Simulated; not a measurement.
BaF2:
```xyz
6
Lattice="4.4026 0.0000 0.0000 -2.2013 3.8127 0.0000 0.0000 0.0000 6.0081" Properties=species:S:1:pos:R:3 pbc="T T T"
Ba     0.0000     2.5418     1.5020
Ba     2.2013     1.2709     4.5061
F      0.0000     0.0000     3.0041
F      0.0000     0.0000     0.0000
F      2.2013     1.2709     1.5020
F      0.0000     2.5418     4.5061
```

Relaxed with r²SCAN. Special points in fractions of this cell's reciprocal vectors: Γ (0.000, 0.000, 0.000); M (0.500, 0.000, 0.000); K (0.333, 0.333, 0.000); A (0.000, 0.000, 0.500); L (0.500, 0.000, 0.500); H (0.333, 0.333, 0.500).

### Question
List the band energies nearest the valence-band maximum at these points for the unnamed program at the r²SCAN level (PAW).

### Answer
In eV from the valence-band maximum; about four levels below and three above (degenerate sets whole), none deeper than 8.9 eV; points with the same levels are listed once.

| k | below | above |
|---|---|---|
| Γ | -0.99 -0.99 -0.31 -0.31 0.00 | 7.17 7.50 7.50 |
| M | -0.89 -0.74 -0.50 -0.14 | 7.74 7.94 8.04 |
| K | -0.71 -0.71 -0.70 -0.70 -0.17 | 6.65 8.48 8.48 |
| A | -0.55 -0.55 -0.55 -0.55 | 8.93 8.93 8.93 8.93 |
| L | -0.63 -0.63 -0.60 -0.60 | 8.23 8.23 9.08 9.08 |
| H | -0.63 -0.63 -0.62 -0.62 | 8.39 8.39 8.77 8.77 |

Space group P6_3/mmc. The first step of the workflow began from a Materials Project structure, measured or hypothetical; the Crystallography Open Database copy checked does not list it. It is not the phase usual at ambient conditions (space group No. 225). Symmetry was held in the r²SCAN relaxation; whether a distortion lowers the energy is not shown. Spin–orbit coupling is left out wherever it is not named.

Potentials: the later of the program's two PAW sets.
